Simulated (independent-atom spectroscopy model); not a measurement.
## X-ray reflectivity of Fe / Si

Simulated: specular X-ray reflectivity by Parratt recursion with Névot-Croce roughness and Henke factors; no beam divergence or background; θ is the grazing angle of incidence, not 2θ. Photon energy 8047.8 eV; layers from the top.

```tsv
layer	density (g/cm³)	thickness (nm)	roughness of its top (nm)
Fe	7.53	21	0.59
Si	2.33	substrate	0.76
```

(θ (°), log₁₀ R): (0.100, -0.03), (0.150, -0.05), (0.200, -0.07), (0.250, -0.10), (0.300, -0.15), (0.350, -0.26), (0.400, -0.66), (0.450, -1.17), (0.500, -1.21), (0.550, -1.94), (0.600, -1.90), (0.650, -1.81), (0.700, -2.31), (0.750, -2.77), (0.800, -2.36), (0.850, -2.47), (0.900, -3.11), (0.950, -3.17), (1.000, -2.86), (1.050, -3.03), (1.100, -3.67), (1.150, -3.60), (1.200, -3.33), (1.250, -3.52), (1.300, -4.11), (1.350, -4.05), (1.400, -3.79), (1.450, -3.96), (1.500, -4.48), (1.550, -4.50), (1.600, -4.25), (1.650, -4.38), (1.700, -4.84), (1.750, -4.94), (1.800, -4.71), (1.850, -4.80), (1.900, -5.20), (1.950, -5.37), (2.000, -5.18), (2.050, -5.24), (2.100, -5.56), (2.150, -5.79), (2.200, -5.65), (2.250, -5.68), (2.300, -5.95), (2.350, -6.20), (2.400, -6.13), (2.450, -6.14), (2.500, -6.36), (2.550, -6.61), (2.600, -6.60), (2.650, -6.61), (2.700, -6.79), (2.750, -7.03), (2.800, -7.09), (2.850, -7.10), (2.900, -7.25), (2.950, -7.47), (3.000, -7.57), (3.050, -7.61)

The reflectivity stays below one half from 0.4° on. Away from its ends the grid shows 10 minima deeper than 0.02 in log₁₀ R, and log₁₀ R is -7.6 at 3.05°.
